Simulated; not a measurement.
NaBi:
```xyz
2
Lattice="3.4222 0.0000 0.0000 0.0000 3.4222 0.0000 0.0000 0.0000 4.9575" Properties=species:S:1:pos:R:3 pbc="T T T"
Na     1.7111     1.7111     2.4788
Bi     0.0000     0.0000     0.0000
```

Relaxed with PBE. Special points in fractions of this cell's reciprocal vectors: Γ (0.000, 0.000, 0.000); X (0.000, 0.500, 0.000); M (0.500, 0.500, 0.000); Z (0.000, 0.000, 0.500); R (0.000, 0.500, 0.500); A (0.500, 0.500, 0.500).

Problem. List the band energies nearest the Fermi level at these points for PBE (plane waves, PAW).

Solution. In eV from the Fermi level; about four levels below and three above (degenerate sets whole), none deeper than 8.9 eV; points with the same levels are listed once.

| k | below | above |
|---|---|---|
| Γ | -2.00 | 0.36 2.96 2.96 |
| X | -4.19 -0.31 | 2.94 4.46 4.50 |
| M | -8.82 -2.46 -2.46 | 1.50 2.47 5.58 |
| Z | -4.08 | 3.11 3.11 6.01 |
| R | -3.85 -1.96 | 1.35 4.74 8.11 |
| A | -8.72 -2.26 -2.26 -0.10 | 3.08 3.58 3.58 |

Space group P4/mmm (L1₀ or tetragonal B2). The workflow started from a Materials Project entry (that database holds measured and hypothetical structures alike); the Crystallography Open Database copy checked does not list it. With Na and Bi taken as one species the cell has the higher symmetry Fm-3m, so it may be an ordered model of a mixed-site phase. Its standing as an ambient phase is unchecked. The cell was relaxed with PBE under the symmetry of its start; of distortions, only those at the zone centre were tested. Spin–orbit coupling is left out wherever it is not named.

Potentials: the later of the program's two PAW sets.
